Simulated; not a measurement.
With plane-wave PAW LDA, WO₃ in the monoclinic phase (P2_1/c; W on 4e, O on 4e, O on 4e, O on 4e) relaxes to a = 5.243 Å, b = 5.174 Å, c = 7.633 Å, β = 91.4°. O on 4e has 2 nearest neighbours from 1.83 Å (bent); O on 4e has 2 nearest neighbours from 1.82 Å (bent). Its formation energy from the elements is -2.25 eV/atom, with no fitted shifts.

The Kohn–Sham gap is 1.71 eV (indirect). Electrons at the band edge weigh 0.34, 0.65, 6.9 mₑ (principal values).

The elastic constants imply a Debye temperature near 350 K. Without the LO–TO term the highest mode at Γ lies at 1073 cm⁻¹.

The first step of the workflow began from a Materials Project structure, measured or hypothetical; the Crystallography Open Database files this formula in space group No. 14, but the cells were not matched. Its standing as an ambient phase is unchecked. The cell was relaxed with LDA under the symmetry of its start; its stability against distortions is not shown here. The run is not spin-polarised. No Hubbard U is applied. The references are the lowest solids computed at this level, not always the standard phases (solids in place of the gases). Scalar-relativistic: spin–orbit coupling is off unless named, which matters more the heavier the elements.

Potentials: the later of the program's two PAW sets.
